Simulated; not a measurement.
MgF₂ (rutile, P4_2/mnm) at seven volumes, PBEsol (plane waves, PAW), shape and atoms relaxed at each. One row is withheld.

```tsv
V (Å³/atom)	P (GPa)	gap on the k-mesh (eV)
10.001	?	?
10.331	6.95	7.30
10.661	3.19	7.09
10.990	0.01	6.89
11.320	-2.68	6.70
11.650	-4.95	6.52
11.980	-6.83	6.36
```

Fit the shown pressures and predict the withheld one.

P = (3/2)B₀(x^(7/2) − x^(5/2))[1 + (3/4)(B′ − 4)(x − 1)] with x = (V₀/V)^(2/3). Least squares on the six rows gives V₀ = 10.991 Å³/atom, B₀ = 97.1 GPa, B′ = 4.70. At V = 10.001, x = 1.0649 and P = 11.45 GPa. The run itself gave 11.37 GPa.

Do the same for the gap.

A parabola in y = ln(V/V₀) gives E_g = 6.89 + (-6.5)y + (4)y² eV; at y = -0.0944 that is 7.53 eV. The run gave 7.53 eV.

Symmetry was held in the PBEsol relaxation.

Potentials: the earlier of the program's two PAW sets. The files were generated under PBE; for other functionals the program regenerates the frozen cores, and for LDA and PBEsol the local potential too.
